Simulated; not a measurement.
B6P in space group R-3m (No. 166; B on 18h, B on 18h, P on 6c) at seven volumes, plane-wave PAW PBEsol, shape and atoms relaxed at each. One row is withheld.

| V (Å³/atom) | P (GPa) | gap on the k-mesh (eV) |
|---|---|---|
| 7.882 | 22.83 | 2.37 |
| 8.142 | 14.14 | 2.39 |
| 8.402 | 6.58 | 2.40 |
| 8.662 | 0.00 | 2.40 |
| 8.922 | -5.73 | 2.39 |
| 9.182 | -10.70 | 2.39 |
| 9.441 | ? | ? |

**Question.** Fit the shown pressures and predict the withheld one.

**Answer.** P = (3/2)B₀(x^(7/2) − x^(5/2))[1 + (3/4)(B′ − 4)(x − 1)] with x = (V₀/V)^(2/3). Least squares on the six rows gives V₀ = 8.662 Å³/atom, B₀ = 204 GPa, B′ = 3.61. At V = 9.441, x = 0.9442 and P = -15.03 GPa. The run itself gave -15.02 GPa.

**Question.** Do the same for the gap.

**Answer.** A parabola in y = ln(V/V₀) gives E_g = 2.40 + (0.0)y + (-3)y² eV; at y = 0.0861 that is 2.37 eV. The run gave 2.36 eV.

The first step of the workflow began from a Materials Project structure, measured or hypothetical; the Crystallography Open Database copy checked does not list it. Its standing as an ambient phase is unchecked. The cell was relaxed with PBEsol under the symmetry of its start; whether a distortion lowers the energy is not shown.

Potentials: the earlier of the program's two PAW sets. The files were generated under PBE; for other functionals the program regenerates the frozen cores, and for LDA and PBEsol the local potential too.
